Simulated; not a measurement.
Question: Each is relaxed and computed with an electronic-structure code at the r²SCAN level (PAW). Which is the only metal?
A. SiGeC2, P-4m2 (Si on 1a, C on 2g, Ge on 1c)
B. GeOs, P-6m2 (Os on 1a, Ge on 1f)
C. SiGe, wurtzite
D. SiGe3, P-4m2 (Si on 1a, Ge on 2g, Ge on 1c)

Answer: B, GeOs, P-6m2 (Os on 1a, Ge on 1f). GeOs: metal; SiGe: gap 0.66 eV (indirect); SiGeC2: gap 1.80 eV (indirect); SiGe3: gap 0.56 eV (indirect). Constructed cells (a structure type filled with these elements, in neither database checked): GeOs, P-6m2 (Os on 1a, Ge on 1f). Typed or built starts, not in the databases checked: SiGeC2, P-4m2 (Si on 1a, C on 2g, Ge on 1c); SiGe3, P-4m2 (Si on 1a, Ge on 2g, Ge on 1c). Standing as an ambient phase not checked: SiGe, wurtzite. All cells were relaxed under the symmetry of their starts (and spin orders); stability against distortions was not tested throughout. Rows with no word on spin ran without spin polarisation. Spin–orbit coupling is left out wherever it is not named.

Potentials: the earlier of the program's two PAW sets. The files were generated under PBE; for other functionals the program regenerates the frozen cores, and for LDA and PBEsol the local potential too.
